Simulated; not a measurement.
A starting guess for Nb:

```xyz
1
Lattice="-1.5622 1.5622 1.8746 1.5622 -1.5622 1.8746 1.5622 1.5622 -1.8746" Properties=species:S:1:pos:R:3 pbc="T T T"
Nb     0.0000     0.0000     0.0000
```

Question: What pressure does the unnamed program at the r²SCAN level (PAW) find here?

Answer: -0.1 GPa.

Question: Cell and atoms are relaxed under the start's symmetry. What changes?

Answer: The volume shrinks by 1.4 % and the energy changes by -146 meV/atom; the cell becomes body-centred cubic (Im-3m) within a small tolerance, from I4/mmm. Structure at the end of this relaxation, on a 15×15×15 k-mesh:
```xyz
1
Lattice="-1.6521 1.6521 1.6530 1.6521 -1.6521 1.6530 1.6521 1.6521 -1.6530" Properties=species:S:1:pos:R:3 pbc="T T T"
Nb     0.0000     0.0000     0.0000
```

Symmetry was held in the r²SCAN relaxation. The run is not spin-polarised.

Potentials: the earlier of the program's two PAW sets. The files were generated under PBE; for other functionals the program regenerates the frozen cores, and for LDA and PBEsol the local potential too.
